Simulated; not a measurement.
ZrSe2:
```cif
data_Se2Zr
_chemical_formula_sum 'Zr1 Se2'
_space_group_name_H-M_alt 'P-3m1'
_space_group_IT_number 164
_space_group_name_Hall '-P 3 2"'
_cell_length_a 3.79746
_cell_length_b 3.79746
_cell_length_c 6.26187
_cell_angle_alpha 90.000
_cell_angle_beta 90.000
_cell_angle_gamma 120.000
loop_
_atom_site_label
_atom_site_type_symbol
_atom_site_symmetry_multiplicity
_atom_site_Wyckoff_symbol
_atom_site_fract_x
_atom_site_fract_y
_atom_site_fract_z
_atom_site_occupancy
Zr1 Zr 1 a 0.00000 0.00000 0.00000 1
Se1 Se 2 d 0.33333 0.66667 0.24976 1
```

Relaxed with r²SCAN+D4.

### Question
Decompose the optical modes at the zone centre into irreducible representations, and say which are infrared and Raman allowed.

### Answer
Point group -3m: Γ_opt = A1g + A2u + Eg + Eu. Infrared: A2u, Eu. Raman: A1g, Eg.

### Question
Assign frequencies (DFPT, DFT-r²SCAN+D4 with PAW potentials; without the LO–TO term).

### Answer
Eu 112, Eg 148, A1g 194, A2u 251 cm⁻¹.

Symmetry was held in the r²SCAN+D4 relaxation; phonons on a q-mesh show no instability. No spin polarisation was allowed.

Potentials: the later of the program's two PAW sets.
